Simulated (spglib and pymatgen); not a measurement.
# Li$_{3}$Sb in Fm-3m

```cif
data_Li12Sb4
_chemical_formula_sum 'Li12 Sb4'
_space_group_name_H-M_alt 'Fm-3m'
_space_group_IT_number 225
_space_group_name_Hall '-F 4 2 3'
_cell_length_a 6.54492
_cell_length_b 6.54492
_cell_length_c 6.54492
_cell_angle_alpha 90.000
_cell_angle_beta 90.000
_cell_angle_gamma 90.000
loop_
_atom_site_label
_atom_site_type_symbol
_atom_site_symmetry_multiplicity
_atom_site_Wyckoff_symbol
_atom_site_fract_x
_atom_site_fract_y
_atom_site_fract_z
_atom_site_occupancy
Li1 Li 4 b 0.50000 0.50000 0.50000 1
Li2 Li 8 c 0.25000 0.25000 0.25000 1
Sb1 Sb 4 a 0.00000 0.00000 0.00000 1
```

Task: Decompose the zone-centre vibrations into irreducible representations and say which are IR or Raman active.

Result: Point group m-3m, 4 atoms in the primitive cell, 12 modes. Γ = T2g + 3T1u. Acoustic: T1u. IR active: 2T1u. Raman active: T2g. Silent: none. (Labels as in phonopy's character tables, standard setting.)

Structure: Materials Project mp-2074, relaxed with DFT. (spglib and pymatgen; tolerance 0.01 Å.)
